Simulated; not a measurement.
Starting cell, FeCo (CsCl type):

```xyz
2
Lattice="2.8451 0.0000 0.0000 0.0000 2.8451 0.0000 0.0000 0.0000 2.8451" Properties=species:S:1:pos:R:3 pbc="T T T"
Fe     0.0000     0.0000     0.0000
Co     1.4225     1.4225     1.4225
```

In this cell atom 2 (Co, nearest neighbour Fe at 2.464 Å; its periodic images, 2.8 Å or more away, move with it) is moved by s towards the nearest neighbour, unit vector (-0.577, -0.577, -0.577); all other atoms and the cell stay fixed.

Level of theory: PBE (plane waves to 420 eV, PAW, scalar-relativistic). k mesh 13×13×13 (Γ-centred), Fermi-Dirac smearing 0.05 eV. The energy includes the smearing's −TS. With partly filled bands, energies and forces of such displacements shift with the k mesh and the smearing. FeCo was relaxed with its symmetry unable to fall. Relaxed FeCo ends ferromagnetic. Other magnetic orders were not checked, so this need not be the ground state. The zero of ΔE is the undisplaced structure. The last digit holds for this mesh only.

```json
[
 {"s (Å)": "-0.490", "ΔE (meV/cell)": "1036.4"},
 {"s (Å)": "-0.392", "ΔE (meV/cell)": "593.9"},
 {"s (Å)": "-0.294", "ΔE (meV/cell)": "withheld"},
 {"s (Å)": "-0.196", "ΔE (meV/cell)": "127.8"},
 {"s (Å)": "-0.098", "ΔE (meV/cell)": "30.6"},
 {"s (Å)": "0.000", "ΔE (meV/cell)": "0.0"},
 {"s (Å)": "0.098", "ΔE (meV/cell)": "30.6"},
 {"s (Å)": "0.196", "ΔE (meV/cell)": "127.8"},
 {"s (Å)": "0.294", "ΔE (meV/cell)": "withheld"},
 {"s (Å)": "0.392", "ΔE (meV/cell)": "593.9"},
 {"s (Å)": "0.490", "ΔE (meV/cell)": "1036.4"}
]
```

**Question.** Fit an even polynomial form (powers 2, 4, 6) to the given rows and predict ΔE at s = 0.294.

**Answer.** Least squares on the 9 given rows: ΔE = (3161)·s² + (4166)·s⁴ + (2688)·s⁶, in meV/cell with s in Å; root-mean-square residual 0.09 meV/cell. At 0.294 the fit gives 306.1 meV/cell; the calculation gives 305.3 meV/cell, so the interpolation is off by 0.8 (+0.3 %). The quadratic term alone would give 273.2 meV/cell.

(For displaced atoms, the force is minus the slope of the energy, and its curvature is a force constant, which sets phonon frequencies.)
